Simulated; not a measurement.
A starting guess for NbRu in a hypothetical rock-salt structure:

```yaml
crystal:
  lattice:
    - [0.00000, 2.50562, 2.50562]
    - [2.50562, 0.00000, 2.50562]
    - [2.50562, 2.50562, 0.00000]
  atoms:
    - { symbol: Ru, position: [0.00000, 0.00000, 0.00000] }
    - { symbol: Nb, position: [0.50000, 0.50000, 0.50000] }
```

Question: What pressure does DFT-PBE with PAW potentials find here?

Answer: 25.6 GPa.

Question: Cell and atoms are relaxed under the start's symmetry. What changes?

Answer: The volume grows by 11.4 % and the energy changes by -130 meV/atom; space group Fm-3m. Structure at the end of this first relaxation, on an 11×11×11 k-mesh:
```yaml
crystal:
  lattice:
    - [0.00000, 2.59754, 2.59754]
    - [2.59754, 0.00000, 2.59754]
    - [2.59754, 2.59754, 0.00000]
  atoms:
    - { symbol: Ru, position: [0.00000, 0.00000, 0.00000] }
    - { symbol: Nb, position: [0.50000, 0.50000, 0.50000] }
```

The start of the workflow was typed in or built on a structure type; neither database checked (COD, Materials Project) lists it. COD files the formula under space group No. 123, 221. The PBE relaxation kept the symmetry of its start; its stability against distortions is not shown here. No spin polarisation was allowed. Its formation energy is positive at this level, so this rock-salt cell is unstable against the elements and at best metastable.

Potentials: the later of the program's two PAW sets.
